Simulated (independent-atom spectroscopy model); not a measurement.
**Electron backscattering and penetration of Li₂VCr₃O₈**

Material: Li₂VCr₃O₈, density 3.917 g/cm³ (from a DFT-relaxed cell). Monte Carlo simulation with 6000 electron tracks, free-atom Dirac elastic cross sections and the Joy-Luo stopping power; no straggling, secondaries or channelling.

Input settings:

```yaml
task: "sem"
elements: ["Li", "V", "Cr", "O"]
counts: [2, 1, 3, 8]
density: 3.917   # g/cm^3
beam_energy: [7, 10, 50]   # keV
tilt: 60   # deg
```

Beam tilt 60° from the normal.

```csv
beam (keV),backscatter coefficient,mean exit energy / beam energy,depth holding 99 % of tracks (nm),median deposition depth (nm),radius holding 90 % of exits (nm)
7,0.39,0.72,330,88,240
10,0.40,0.72,610,160,440
50,0.42,0.73,10000,2700,7000
```

Run: 1.6 s of CPU time on 1 thread of Intel(R) Xeon(R) Processor @ 2.60GHz (shared host), peak memory 0.87 GiB.
